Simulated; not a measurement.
P:
```xyz
6
Lattice="5.8678 0.0000 0.0000 0.0000 6.0769 0.0000 0.0000 0.0000 29.0000" Properties=species:S:1:pos:R:3 pbc="T T F"
P      2.9339     3.9111    15.2021
P      2.9339     2.1658    13.7979
P      1.8088     5.1924    13.8025
P      1.8088     0.8845    15.1975
P      4.0590     5.1924    13.8025
P      4.0590     0.8845    15.1975
```
The layer is periodic in x and y and isolated along z.

Relaxed with r²SCAN+D4.

Question: All from DFT-r²SCAN+D4 with PAW potentials, unless another level is named. Give the electron effective mass, in the valley on the X–S line, 42 % of the way from X.

Answer: 0.21 along x, 5.2 along y (mₑ).

Question: And the hole effective mass, in the valley at Γ?

Answer: 1.1 along x, 1.3 along y (mₑ).

Question: Give the electron affinity (Kohn–Sham).

Answer: 3.81 eV.

Question: What about the ionisation potential (Kohn–Sham)?

Answer: 5.91 eV.

Space group P2/m. The layer was typed in or built on a layer type; whether it exists free-standing was not checked. Symmetry was held in the r²SCAN+D4 relaxation; whether a distortion lowers the energy is not shown.

Potentials: the later of the program's two PAW sets.

Edges and masses are those of Kohn–Sham bands, whose gap is no quasiparticle gap.
